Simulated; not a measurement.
LaScO2F:
```
CELL_PARAMETERS angstrom
      4.10599     0.00000     0.00000
      0.00000     4.10599     0.00000
      0.00000     0.00000     3.99335
ATOMIC_POSITIONS crystal
  La 0.50000 0.50000 0.50000
  Sc 0.00000 0.00000 0.00000
  O  0.50000 0.00000 0.00000
  O  0.00000 0.50000 0.00000
  F  0.00000 0.00000 0.50000
```

Relaxed with PBEsol. Special points in fractions of this cell's reciprocal vectors: Γ (0.000, 0.000, 0.000); X (0.000, 0.500, 0.000); M (0.500, 0.500, 0.000); Z (0.000, 0.000, 0.500); R (0.000, 0.500, 0.500); A (0.500, 0.500, 0.500).

Task: List the band energies nearest the Fermi level at these points for plane-wave PAW PBEsol.

Result: In eV from the Fermi level; about four levels below and three above (degenerate sets whole), none deeper than 8.9 eV; points with the same levels are listed once.

```json
[
 {"k": "Γ", "below": "-0.79 -0.38 -0.31 -0.31", "above": "0.67 0.72 0.72"},
 {"k": "X", "below": "-5.70 -5.59 -4.75 -0.14", "above": "0.38 0.40 0.62"},
 {"k": "M", "below": "-6.63 -6.40 -6.40 -4.05", "above": "0.43 0.43 0.58"},
 {"k": "Z", "below": "-6.17 -4.25 -4.25 -0.07", "above": "0.46 0.60 0.60"},
 {"k": "R", "below": "-5.69 -5.23 -5.03 -4.86", "above": "0.44 0.52 0.66"},
 {"k": "A", "below": "-5.19 -5.19 -3.98 -0.08", "above": "0.54 0.54 0.59"}
]
```

Space group P4/mmm. The start of the workflow was typed in or built on a structure type; neither database checked (COD, Materials Project) lists it. Whether it is the stable phase at ambient conditions was not checked. The cell was relaxed with PBEsol under the symmetry of its start. At this level the phase is dynamically unstable (imaginary phonons). No spin polarisation was allowed. The volume moved by -21 % from the start of the relaxation. With an odd number of electrons in the cell and no spin polarisation, the count alone makes it a metal. Scalar-relativistic: spin–orbit coupling is off unless named, which matters more the heavier the elements.

Potentials: the earlier of the program's two PAW sets. The files were generated under PBE; for other functionals the program regenerates the frozen cores, and for LDA and PBEsol the local potential too.
